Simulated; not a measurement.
Data:

CuCl₂:
```yaml
crystal:
  lattice:
    - [4.07418, 1.64267, 0.00000]
    - [-4.07418, 1.64267, 0.00000]
    - [-2.94354, 0.00000, 6.04443]
  atoms:
    - { symbol: Cu, position: [0.00000, 0.00000, 0.00000] }
    - { symbol: Cl, position: [0.51094, 0.48906, 0.77364] }
    - { symbol: Cl, position: [0.48906, 0.51094, 0.22636] }
```

This is the PBE-relaxed structure.

**Question.** All from DFT-PBE with PAW potentials, unless another level is named. Estimate the electronic character.

**Answer.** metallic (no gap).

**Question.** Next, the formation energy from the elements (no fitted shifts)?

**Answer.** -48 kJ/mol-atom.

**Question.** What about the density of states at the Fermi level?

**Answer.** 1.1 states/eV per atom (mean over ±0.08 eV).

Space group C2/m. The workflow started from an entry of the Crystallography Open Database (COD). Whether it is the stable phase at ambient conditions was not checked. The PBE relaxation kept the symmetry of its start; its stability against distortions is not shown here. The run is not spin-polarised. The volume lies over 15 % above that of the usual cell of this phase: another minimum, or an error of the functional. A crystal of weakly bound chains computed without a dispersion correction: the cell and the soft elastic constants depend strongly on that. Without spin polarisation and U, an open-shell compound can come out a false metal. The references are the lowest solids computed at this level, not always the standard phases (solids in place of the gases).

Potentials: the later of the program's two PAW sets.
